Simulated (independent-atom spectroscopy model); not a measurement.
Simulated: angle-resolved photoelectron peak ratio of a uniform film on a substrate, with effective attenuation lengths from TPP-2M inelastic mean free paths (nominal band gaps) corrected for elastic scattering by the single-scattering albedo, Dirac-Hartree-Slater cross sections, magic-angle geometry in the dipole approximation. Angles are from the surface normal. Film GaP (4.04 g/cm³) on SrTiO₃ (5.12 g/cm³), photon energy 1486.7 eV, peaks Ga 2p3/2 (film) and O 1s (substrate).

Attenuation lengths: 0.860 nm for the film peak in the film, 1.84 nm for the substrate peak in the film and 1.58 nm in the substrate.

Q: The model is R = R∞·[1 − exp(−d/(L_f cos θ))]/exp(−d/(L_s cos θ)), with L_f and L_s the lengths of the film and substrate peaks in the film, and R∞ = 1.903 the ratio of the two bulk signals. How thick is the film?

| emission angle (°) | film/substrate ratio |
| --- | --- |
| 0 | 1.15 |
| 10 | 1.16 |
| 20 | 1.22 |
| 30 | 1.32 |
| 40 | 1.50 |
| 45 | 1.63 |
| 50 | 1.80 |
| 55 | 2.03 |

A: d = 0.52 nm. At normal emission 1 − exp(−d/L_f) = 0.454 and exp(−d/L_s) = 0.754, which gives R ≈ 1.15.
